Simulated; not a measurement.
LiOsO$_{3}$ in space group R3c (No. 161; Li on 6a, Os on 6a, O on 18b) at seven volumes, DFT-PBEsol with PAW potentials, shape and atoms relaxed at each. One row is withheld.

```json
[
 {"V (Å³/atom)": "8.814", "P (GPa)": "18.26"},
 {"V (Å³/atom)": "9.105", "P (GPa)": "?"},
 {"V (Å³/atom)": "9.395", "P (GPa)": "5.28"},
 {"V (Å³/atom)": "9.686", "P (GPa)": "0.00"},
 {"V (Å³/atom)": "9.976", "P (GPa)": "-4.65"},
 {"V (Å³/atom)": "10.267", "P (GPa)": "-8.75"},
 {"V (Å³/atom)": "10.557", "P (GPa)": "-12.28"}
]
```

Problem. Fit the shown pressures and predict the withheld one.

Solution. P = (3/2)B₀(x^(7/2) − x^(5/2))[1 + (3/4)(B′ − 4)(x − 1)] with x = (V₀/V)^(2/3). Least squares on the six rows gives V₀ = 9.685 Å³/atom, B₀ = 165 GPa, B′ = 3.40. At V = 9.105, x = 1.0420 and P = 11.31 GPa. The run itself gave 11.30 GPa.

The first step of the workflow began from a Materials Project structure, measured or hypothetical; the Crystallography Open Database copy checked does not list it. Its standing as an ambient phase is unchecked. The PBEsol relaxation kept the symmetry of its start, as lowered by the spin order; whether a distortion lowers the energy is not shown. The final state is antiferromagnetic, chosen from 5 collinear starts compared on coarse meshes (ties went to the first, and starts can fall back to one state), not a proven ground state. No Hubbard U is applied. Scalar-relativistic: spin–orbit coupling is off unless named, which matters more the heavier the elements.

Potentials: the earlier of the program's two PAW sets. The files were generated under PBE; for other functionals the program regenerates the frozen cores, and for LDA and PBEsol the local potential too.
